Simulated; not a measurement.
Input:

Input:
```yaml
crystal:
  lattice:
    - [3.2417593655, 0.0, 0.0]
    - [-1.6208796828, 2.8074459635, 0.0]
    - [0.0, 0.0, 10.3613331285]
  atoms:
    - { symbol: Sc, position: [0.0, 0.0, 0.0] }
    - { symbol: Sc, position: [0.0, 0.0, 0.5] }
    - { symbol: Sc, position: [0.3333333333, 0.6666666667, 0.25] }
    - { symbol: Sc, position: [0.6666666667, 0.3333333333, 0.75] }
kpoints:
  mp_grid: { grid: [14, 14, 4] }
  band_path:
    path:
      - [[0.0, 0.0, 0.0], [0.5, 0.0, 0.0], [0.3333333333, 0.3333333333, 0.0], [0.0, 0.0, 0.0], [0.0, 0.0, 0.5], [0.5, 0.0, 0.5], [0.3333333333, 0.3333333333, 0.5], [0.0, 0.0, 0.5]]  # Γ-M-K-Γ-A-L-H-A
      - [[0.5, 0.0, 0.5], [0.5, 0.0, 0.0]]  # L-M
      - [[0.3333333333, 0.3333333333, 0.5], [0.3333333333, 0.3333333333, 0.0]]  # H-K
    npoints: 12
basis: { xc_grid: 2 }
hamiltonian:
  xc: pbesol
  pseudopotentials: { paw: { folder: ./paw }, kind: paw }
scf:
  n_extra_bands: 8
  convergence: { dr2_threshold: 0.0000000001 }
  occupations: { method: gaussian, width: 0.1 }
checkpoint: { write: metal.run }
output:
  forces: true
  stress: true
  eigenvalues: true
  cutoff_correction: 700 eV
  dos:
    e_range: [-15.0, 12.0]
    de: 0.05
    nscf_kmesh: { grid: [22, 22, 6] }
    projected: { site_lists: { cell: [Sc] } }
```

Output (shortened):

```
Pseudopotential: Sc, paw, valence charge 11
Functional definition: PBEsol
Crystal: 4 atoms, lattice volume = 94.299 Å³
Basis set: ecut = 420 eV, 1895 PW (Γ), exchange–correlation on 48×48×144 points (8 copies of the dense FFT grid, shifted against one another)
Bands: 30, of which v1, the nominal top of the filled ones, is band 22 counted from 1 (21 counted from 0)
Symmetry: 24 space group operations
Space group: P63/mmc (ITA 194), of the structure as read, at distance tolerance 4.6e-5 Å
k-points: 72 of 784
SCF iter   1: F=—  HF=-8445.697924 eV  |F-HF|=—  |Δ(HF+E_count)|=         —  Δρ=2.52e-2  dr2=7.79e-1  ethr=3.10e-3  ⟨swp⟩=4.0  Hψ=7079  notcnv=0
preconditioner: auto → Kerker (q_TF=auto, 2.403 Å⁻¹)
SCF iter   2: F=—  HF=-8445.496528 eV  |F-HF|=—  |Δ(HF+E_count)|=   2.01e-1  Δρ=1.34e-2  dr2=2.42e-1  ethr=1.77e-3  ⟨swp⟩=2.1  Hψ=3368  notcnv=0  defer=155
SCF iter   3: F=—  HF=-8445.415827 eV  |F-HF|=—  |Δ(HF+E_count)|=   8.07e-2  Δρ=2.39e-3  dr2=4.27e-3  ethr=5.49e-4  ⟨swp⟩=3.0  Hψ=3704  notcnv=0  defer=155
SCF iter   4: F=—  HF=-8445.415933 eV  |F-HF|=—  |Δ(HF+E_count)|=   1.05e-4  Δρ=3.15e-4  dr2=9.31e-5  ethr=9.71e-6  ⟨swp⟩=1.9  Hψ=2283  notcnv=0  defer=155
SCF iter   5: F=—  HF=-8445.415880 eV  |F-HF|=—  |Δ(HF+E_count)|=   5.22e-5  Δρ=5.80e-5  dr2=3.13e-6  ethr=2.12e-7  ⟨swp⟩=2.7  Hψ=3314  notcnv=0  defer=155
SCF iter   6: F=—  HF=-8445.415883 eV  |F-HF|=—  |Δ(HF+E_count)|=   3.20e-6  Δρ=1.55e-5  dr2=2.47e-7  ethr=7.12e-9  ⟨swp⟩=2.2  Hψ=3714  notcnv=0  defer=155
SCF iter   7: F=—  HF=-8445.415883 eV  |F-HF|=—  |Δ(HF+E_count)|=   2.02e-8  Δρ=3.63e-6  dr2=1.25e-8  ethr=5.62e-10  ⟨swp⟩=2.0  Hψ=2292  notcnv=0  defer=155
SCF iter   8: F=—  HF=-8445.415883 eV  |F-HF|=—  |Δ(HF+E_count)|=  3.97e-10  Δρ=1.00e-6  dr2=9.54e-10  ethr=2.84e-11  ⟨swp⟩=2.0  Hψ=2573  notcnv=0  defer=155
SCF iter   9: F=-8445.415883 eV  HF=-8445.415883 eV  |F-HF|=3.64e-12  |Δ(HF+E_count)|=  2.31e-10  Δρ=1.37e-7  dr2=1.81e-11  ethr=1.00e-12  ⟨swp⟩=8.6  Hψ=7800  notcnv=0
SCF 1 converged in 9 iterations: F = -8445.415883 eV  dr2 = 1.81e-11
NSCF: frozen V_eff on 111 k-points
NSCF: frozen V_eff on 208 k-points
SCF converged after 9 iterations
Free energy (F): -8445.415883 eV
Harris-Foulkes:  -8445.415883 eV  (|F-HF|=3.64e-12)
Internal energy: -8445.377874 eV  (E = F + TS)
E sigma→0 (E₀):  -8445.396879 eV
Entropy (-TS):   -0.038009 eV (-9.502 meV/atom)
Estimated correction to a cutoff of 700 eV: -0.001207 eV
Fermi energy:    9.564299 eV
--- Per-component energies (eV) ---
  E_band       = -654.062022
  E_kinetic    = 827.671163
  E_local      = -3318.464746  (includes V_loc(G=0)·N_el)
  E_nonlocal   = 577.661474
  E_hartree    = 1184.276822
  E_xc         = -338.273127
  E_vxc        = -417.571292  (∫ρ·V_xc dr)
  E_paw        = -3868.936132  (= ΣΔE_a)
  E_vpaw       = -691.912608  (= ΣTr[D̂ρ^β])
  E_aug_tail   = 0.000162  (compensation charges beyond the density's cutoff)
  E_ewald      = -3509.829590
  E_core_change = 0.516101  (= ΣΔE_core)
  E_smearing   = -0.038009  (= −TS)
  E_closure    = 0.000000  (closes the sum)
  Σ components = -8445.415883   (vs F -8445.415883, Δ=0.00e0)
  [band-id]    e_kinetic+e_local+e_nonlocal+2·e_hartree+e_vxc+e_vpaw+e_augmentation_tail = -654.062204   (vs E_band -654.062022, Δ=-1.82e-4)
--- Forces (eV/Å), atoms counted from 1 ---
  atom   1  Sc     0.00000000     0.00000000     0.00000000
  atom   2  Sc     0.00000000     0.00000000     0.00000000
  atom   3  Sc     0.00000000     0.00000000     0.00000000
  atom   4  Sc     0.00000000     0.00000000     0.00000000
  max |Σ_I F_I| component: 1.85e-17 eV/Å
--- Stress (GPa, compression-positive) ---
        0.001036       0.000000       0.000000
        0.000000       0.001036       0.000000
        0.000000       0.000000       0.000858
  P = ⅓ Tr σ = 0.0010 GPa (0.010 kbar)
--- Band table (eV; the first three rows and the last of 72) ---
  k-point 0: bands = ["-39.5390", "-39.5083", "-39.4877", "-39.4566", "-18.4888", "-18.2697", "-18.2254", "-18.0807", "-18.0807", "-18.0503", "-18.0503", "-18.0428", "-18.0428", "-18.0121", "-18.0121", "-17.9972", "4.3170", "5.8540", "5.8636", "7.7941", …
  k-point 1: bands = ["-39.5361", "-39.5164", "-39.4795", "-39.4596", "-18.4708", "-18.3431", "-18.1507", "-18.0782", "-18.0782", "-18.0601", "-18.0601", "-18.0329", "-18.0329", "-18.0164", "-18.0147", "-18.0147", "4.4233", "5.2278", "6.5548", "7.6430", …
  k-point 2: bands = ["-39.5279", "-39.5279", "-39.4679", "-39.4679", "-18.4197", "-18.4197", "-18.0709", "-18.0709", "-18.0709", "-18.0709", "-18.0708", "-18.0708", "-18.0220", "-18.0220", "-18.0220", "-18.0220", "4.7349", "4.7349", "7.1992", "7.1992", …
  k-point 71: bands = ["-39.4588", "-39.4588", "-39.4375", "-39.4375", "-18.3761", "-18.3761", "-18.3464", "-18.3464", "-18.2745", "-18.2745", "-18.2491", "-18.2491", "-18.1327", "-18.1327", "-18.1031", "-18.1031", "8.8403", "8.8403", "8.9181", "8.9181", …
```

Cost: around 30 core-seconds (rough) on shared cores.

Space group P6_3/mmc (dhcp (α-La type)). The start of the workflow was typed in or built on a structure type. Its sites differ from those of the usual phase in this space group: another stacking or structure type. Symmetry was held in the PBEsol relaxation; of distortions, only those at the zone centre were tested. No spin polarisation was allowed.

Potentials: the earlier of the program's two PAW sets. The files were generated under PBE; for other functionals the program regenerates the frozen cores, and for LDA and PBEsol the local potential too.

The program is a plane-wave DFT code.
